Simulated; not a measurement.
The relaxed structure here is a generated cell of Si: the first start was made by placing the elements on the sites of a structure type, and the end was not matched to a known phase here, so it may be hypothetical. Known forms of Si include space group No. 227.

The end point of a relaxation of Si. The numbers are results of r2SCAN (plane waves to 500 eV, PAW, scalar-relativistic), not measurements.

```
CELL_PARAMETERS angstrom
      3.83212     0.00000     0.00000
     -1.91606     3.31871     0.00000
      0.00000     0.00000     6.34197
ATOMIC_POSITIONS crystal
  Si 0.33333 0.66667 0.06307
  Si 0.66667 0.33333 0.56307
  Si 0.66667 0.33333 0.93693
  Si 0.33333 0.66667 0.43693
```

Question: Determine the symmetry and give the standard cell with its independent sites.

Answer: Space group P6₃/mmc (No. 194); a = 3.8321 Å, b = 3.8321 Å, c = 6.3420 Å, α = 90.00°, β = 90.00°, γ = 120.00°

| atom | site | symmetry | x | y | z |
|---|---|---|---|---|---|
| Si | 4f | 3m. | 0.3333 | 0.6667 | 0.0631 |

This is the AFLOW prototype A_hP4_194_f (as in C).

Question: Give the shortest distances between elements (the closest pairs, up to four, under 3.6 Å).

Answer: Si–Si 2.35 Å.

The volume per atom is 20.16 Å³. The band gap comes out as 0.61 eV, indirect (valence top at Γ, conduction bottom at k = (0, -0.5, 0)) (no spin-orbit coupling). The smallest direct gap is 1.36 eV at Γ.

No spin polarisation in the result.

The run could not lose the symmetry of its start; a randomly shaken copy of 8 atoms returns to this structure.
